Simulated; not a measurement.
K2S:
```yaml
crystal:
  lattice:
    - [0.00000, 3.73106, 3.73106]
    - [3.73106, 0.00000, 3.73106]
    - [3.73106, 3.73106, 0.00000]
  atoms:
    - { symbol: K, position: [0.25000, 0.25000, 0.25000] }
    - { symbol: K, position: [0.75000, 0.75000, 0.75000] }
    - { symbol: S, position: [0.00000, 0.00000, 0.00000] }
```

Relaxed with PBE.

Question: Give the Bader charges of the independent atoms, plane-wave PAW PBE.

Answer: 

| atom | Bader charge (e) |
|---|---|
| K1 | +0.76 |
| S3 | -1.52 |

Space group Fm-3m (anti-fluorite). Symmetry was held in the PBE relaxation.

Potentials: the later of the program's two PAW sets.
